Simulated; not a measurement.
**Structures of NaTe2: which is lowest?**

Plane-wave DFT with scalar-relativistic PAW potentials, cutoff 420 eV, Γ-centred meshes chosen by cell and gap, Gaussian smearing with energies taken to zero width. Every cell was relaxed (cell and atoms) in a run of its own, within the symmetry of its start. Functional: PBE.

Relaxed structures (starts from databases or built by putting these elements on another compound's sites):
A. Pnnm, 6 atoms in the computed cell, a = 5.069 Å, b = 7.904 Å, c = 5.696 Å; sites (symmetry × multiplicity) Na ..2/m × 2, Te ..m × 4; start: built
B. P-3m1, 3 atoms in the computed cell, a = 5.018 Å, c = 4.116 Å; sites (symmetry × multiplicity) Na -3m. × 1, Te 3m. × 2; start: built
C. P4/mmm, 3 atoms in the computed cell, a = 5.771 Å, c = 3.016 Å; sites (symmetry × multiplicity) Na 4/mmm × 1, Te mmm. × 2; start: built

Question: Rank them by energy. Could pressure change the order?

Answer:
| structure | group | E − E(lowest) (meV/atom) | V (Å³/atom) | gap on mesh (eV) |
| --- | --- | --- | --- | --- |
| A | Pnnm | 0.0 | 38.04 | 0.00 |
| C | P4/mmm | 105 | 33.49 | 0.00 |
| B | P-3m1 | 244 | 29.92 | 0.00 |

A is lowest, 105 meV/atom under C. C is denser by 4.55 Å³/atom, so pressure favours it: ΔE/ΔV, with ΔE in eV and 1 eV/Å³ = 160.2 GPa, gives about 3.7 GPa for equal enthalpy if both cells were rigid, a rough figure since the two compress differently. Other structures may lie lower than all of these, and vibrations aren't counted.

Spin-orbit coupling is left out, which matters for the bands of heavy elements.

Run times: 3 timed runs behind this (PBE cell relaxation; inputs of 3 to 6 atoms) needed 87 s to 30 min of wall time each, on one thread of Arm Neoverse V1 (where recorded). Launch command of the longest: `dft run input.yaml --threads 1 --pin off --max-ram 2560MiB --backend cpu --events-out ev --progress --plain --runs-dir out`. Some hosts were shared, and the program was a development build.
